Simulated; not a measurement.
CdI2:
Space group P-3m1 (No. 164); a = 4.242 Å, b = 4.242 Å, c = 6.824 Å, α = 90.00°, β = 90.00°, γ = 120.00°

| atom | site | symmetry | x | y | z |
|---|---|---|---|---|---|
| Cd | 1a | -3m. | 0.0000 | 0.0000 | 0.0000 |
| I | 2d | 3m. | 0.3333 | 0.6667 | 0.2535 |

Relaxed at zero pressure with plane-wave PAW PBE+D3(BJ).

Q: The volume is raised by 3 % and shape and atoms relax at that volume. What pressure results, and how do the axes share the change?

A: -0.4 GPa; a 0.6 %, b 0.6 %, c 1.7 %; the energy rises by 1 meV/atom.

Q: Give the new structure.

A: 
Space group P-3m1 (No. 164); a = 4.269 Å, b = 4.269 Å, c = 6.943 Å, α = 90.00°, β = 90.00°, γ = 120.00°

| atom | site | symmetry | x | y | z |
|---|---|---|---|---|---|
| Cd | 1a | -3m. | 0.0000 | 0.0000 | 0.0000 |
| I | 2d | 3m. | 0.3333 | 0.6667 | 0.2487 |

The phase is kept; no other phase was compared at this pressure.

Symmetry was held in the PBE+D3(BJ) relaxation; phonons on a q-mesh show no instability. Spin–orbit coupling is left out wherever it is not named.

Potentials: the later of the program's two PAW sets.
